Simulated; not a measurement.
Input and command of a plane-wave DFT calculation:

```yaml
crystal:
  lattice:
    - [2.2762381611, 1.3141867151, 7.4029220685]
    - [-2.2762381611, 1.3141867151, 7.4029220685]
    - [0.0, -2.6283734301, 7.4029220685]
  atoms:
    - { symbol: Al, position: [0.000294, 0.000294, 0.000294] }
    - { symbol: In, position: [0.499674, 0.499674, 0.499674] }
    - { symbol: Sb, position: [0.879435, 0.879435, 0.879435] }
    - { symbol: Sb, position: [0.370597, 0.370597, 0.370597] }
basis:
  ecutwfc: 420
kpoints:
  mp_grid: { grid: [6, 6, 6] }
hamiltonian:
  xc: lda
scf:
  occupations: { method: gaussian, width: 0.02 }
output:
  forces: true
  stress: true
  eigenvalues: true
```

```bash
dft run input.yaml --threads 1 --pin off --max-ram 2560MiB --backend cpu --events-out ev --progress --plain --runs-dir out
```

Processor: Intel(R) Xeon(R) 6975P-C (Granite Rapids), 1 thread, on a host shared with other jobs.

How long does it run, and how much memory does it take?

About 5.5 s on 1 thread of Intel(R) Xeon(R) 6975P-C (Granite Rapids) (shared host), peak memory 0.42 GiB. It solves 28 bands at 32 k points (the mesh reduced by symmetry) with about 2587 plane waves, in 7 SCF iterations.
